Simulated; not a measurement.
Zr2F2N:
```
CELL_PARAMETERS angstrom
      3.14475     0.00000     0.00000
     -1.57237     2.72343     0.00000
      0.00000     0.00000    37.00000
ATOMIC_POSITIONS crystal
  F  0.00000 0.00000 0.42570
  Zr 0.66667 0.33333 0.46348
  N  0.00000 0.00000 0.50000
  Zr 0.33333 0.66667 0.53652
  F  0.00000 0.00000 0.57430
```
The run is spin-polarised; the two Zr atoms carry small parallel moments of about 0.14 μB each.
The layer is periodic in x and y and isolated along z.

In-plane strain on the PBE-relaxed layer, atoms relaxed; the unnamed program at the PBE level (PAW). Strained cells keep their symmetry and size, so buckling under compression is not allowed; words on stability below refer to the unstrained layer.

| strain x / y (%) | ΔE (meV/atom) | tension xx (N/m) | tension yy (N/m) | thickness (Å) | work function (eV) |
|---|---|---|---|---|---|
| -2 / -2 | (withheld) | (withheld) | (withheld) | (withheld) | (withheld) |
| -1 / 0 | 1.2 | -2.27 | -0.61 | 5.52 | 4.17 |
| 0 / 0 | 0.0 | 0.00 | 0.00 | 5.50 | 4.14 |
| 1 / 0 | (withheld) | (withheld) | (withheld) | (withheld) | (withheld) |
| 2 / 2 | 11.5 | 5.15 | 5.15 | 5.43 | 4.04 |

Complete the blanks.


- 1 / 0, ΔE (meV/atom): 1.2
- 1 / 0, tension xx (N/m): 2.17
- 1 / 0, tension yy (N/m): 0.55
- 1 / 0, thickness (Å): 5.48
- 1 / 0, work function (eV): 4.12
- -2 / -2, ΔE (meV/atom): 12.6
- -2 / -2, tension xx (N/m): -6.13
- -2 / -2, tension yy (N/m): -6.13
- -2 / -2, thickness (Å): 5.57
- -2 / -2, work function (eV): 4.27

Space group P-3m1 (M2XT2 MXene (hcp sites)-type). The layer was typed in or built on a layer type; whether it exists free-standing was not checked. The PBE relaxation kept the symmetry of its start; whether a distortion lowers the energy is not shown. Magnetic state: weakly ferromagnetic (about 0.3 μB per cell unstrained), not a proven ground state; the moment is lost at 2 / 2 strain, and also in the unstrained layer on a coarser k-mesh. No Hubbard U is applied.

Potentials: the later of the program's two PAW sets.
